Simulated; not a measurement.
In DFT-PBE with PAW potentials, AlIr in the rock salt structure (Fm-3m) relaxes to a = 5.050 Å. Al has 6 nearest neighbours from 2.53 Å (octahedral). Against the elements it lies at -0.033 eV/atom, with no fitted shifts.

Electronic character: metallic (no gap) in PBE without spin–orbit coupling.

The bulk modulus is 154 GPa.

The start of the workflow was typed in or built on a structure type; neither database checked (COD, Materials Project) lists it. It is a hypothetical phase: real AlIr has the CsCl structure, so the energy against the elements given here is not that of the known compound. The cell was relaxed with PBE under the symmetry of its start; its stability against distortions is not shown here. The run is not spin-polarised. The references are the lowest solids computed at this level, not always the standard phases. Scalar-relativistic: spin–orbit coupling is off unless named, which matters more the heavier the elements.

Potentials: the later of the program's two PAW sets.
